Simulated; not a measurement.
## How far is this BP from the hull?

Theory: DFT PBE, scalar-relativistic, plane waves, PAW. All cells share a 420 eV cutoff and Γ-centred k meshes spaced at most about 0.3 Å⁻¹ (about 0.25 or finer for metals, 2π included). No spin polarisation.

Formation energies are uncorrected and refer to the elements' standard structures at the same level. The references include black phosphorus.

These are static total energies at zero pressure. The reference form of P is held partly by dispersion forces, which this level lacks.

The competitors are the elements and 2 reference phases of this chemical system (from databases or known types: B6P, BP), relaxed at the same level; other known phases may be missing.

The candidate was reached from: 3-connected net, two elements alternating.

```xyz
8
Lattice="8.2682 0.0000 0.0000 -4.1341 7.1604 0.0000 0.0000 0.0000 3.1185" Properties=species:S:1:pos:R:3 pbc="T T T"
B     0.0000    2.8671    0.0000
B     1.6511    5.7269    0.0000
B    -1.6511    5.7269    0.0000
B     0.0000    0.0000    1.5593
P     0.0000    1.9040    1.5593
P     2.4852    6.2085    1.5593
P    -2.4852    6.2085    1.5593
P     0.0000    4.7736    0.0000
```

**Question.** Is it stable, and against what?

**Answer.** Not the lowest form: another structure of the same formula lies lower. Its formation energy is 0.190 eV/atom. The lowest competing phase at this composition is this:

| phase | space group | source | share of atoms | ΔE_f (eV/atom) |
| --- | --- | --- | --- | --- |
| BP | F-43m (No. 216) | Materials Project | 1.0000 | -0.429 |

The candidate lies 0.62 eV/atom above this phase. The candidate matches no cell in the subsets of the Crystallography Open Database and the Materials Project at hand. A phase this far over the hull is unlikely to be made.
